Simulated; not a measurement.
Mg3ZnO4:
```
CELL_PARAMETERS angstrom
      2.99130     0.00000     0.00000
      0.00000     2.99130     0.00000
      0.00000     0.00000     8.44971
ATOMIC_POSITIONS crystal
  Mg 0.50000 0.50000 0.75106
  Mg 0.50000 0.50000 0.24894
  Mg 0.00000 0.00000 0.50000
  Zn 0.00000 0.00000 0.00000
  O  0.00000 0.00000 0.25203
  O  0.00000 0.00000 0.74797
  O  0.50000 0.50000 0.00000
  O  0.50000 0.50000 0.50000
```

This is the PBEsol-relaxed structure.

Q: All from plane-wave PAW PBEsol, unless another level is named. Estimate the electronic dielectric constant ε∞ (DFPT).

A: 3.77 (xx = yy), 3.68 (zz).

Q: Next, the Born charges (a third of the trace)?

A: Mg +2.00 to +2.05, Zn +2.29, O -2.20 to -2.04 e.

Q: Predict the static dielectric constant ε0 (ions relaxed, cell fixed).

A: 13.4 (xx = yy), 12.7 (zz).

Space group P4/mmm. The first step of the workflow began from a Materials Project structure, measured or hypothetical; the Crystallography Open Database copy checked does not list it. With Mg and Zn taken as one species the cell has the higher symmetry Fm-3m, so it may be an ordered model of a mixed-site phase. Whether it is the stable phase at ambient conditions was not checked. The cell was relaxed with PBEsol under the symmetry of its start; of distortions, only those at the zone centre were tested.

Potentials: the later of the program's two PAW sets.
